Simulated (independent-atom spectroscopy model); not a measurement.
Peak areas are calculated for a homogeneous solid (computed cross sections, dipole angular factors, TPP-2M paths, tabulated binding energies of the elements, no chemical shifts). The TPP-2M gap parameter is set to 0, which shortens the paths if the solid is an insulator. At this photon energy non-dipole terms are ignored and TPP-2M is extrapolated. Listed are full shells bound by more than 14 eV, with kinetic energy above 150 eV and area above 1 % of the strongest (a doublet is listed only if both partners pass the cuts on binding and kinetic energy, and then whole if its stronger partner passes 1 %); Auger lines and the 2s levels of N, O and F are left out, and shallow levels are bands in real solids. Conditions: photon energy 9251.7 eV, 54.7° between source and analyser; density 5.292 g/cm³.

Task: Every element of the compound shows at least one peak. Which elements are present, and in what ratio?

| binding energy (eV) | relative intensity |
| --- | --- |
| 40.4 | 1.0 |
| 41.9 | 0.76 |
| 103.3 | 7.9 |
| 169.4 | 4.4 |
| 532.0 | 6.1 |
| 573.0 | 6.4 |
| 583.4 | 4.7 |
| 626.7 | 2.3 |
| 820.8 | 24.9 |
| 870.8 | 14.4 |
| 1006.0 | 19.1 |
| 1303.0 | 2.6 |
| 4341.0 | 100.0 |
| 4612.0 | 56.2 |
| 4939.0 | 53.6 |
| 5465.0 | 16.2 |

In this model the signal per atom, relative to the largest, is 1.00 for the peak at 4341.0, 0.0204 for the peak at 532.0, 0.648 for the peak at 5465.0, 0.103 for the peak at 1303.0.

Result: MgVTe₄O₁₂. Assignments: 40.4 Te 4d5/2, 41.9 Te 4d3/2, 103.3 Te 4p, 169.4 Te 4s, 532.0 O 1s, 573.0 Te 3d5/2, 583.4 Te 3d3/2, 626.7 V 2s, 820.8 Te 3p3/2, 870.8 Te 3p1/2, 1006.0 Te 3s, 1303.0 Mg 1s, 4341.0 Te 2p3/2, 4612.0 Te 2p1/2, 4939.0 Te 2s, 5465.0 V 1s. Intensity over signal per atom gives Te 100.0/1.00 ≈ 100, O 6.1/0.0204 ≈ 300, V 16.2/0.648 ≈ 25, Mg 2.6/0.103 ≈ 25, in the ratio 4 : 12 : 1 : 1.
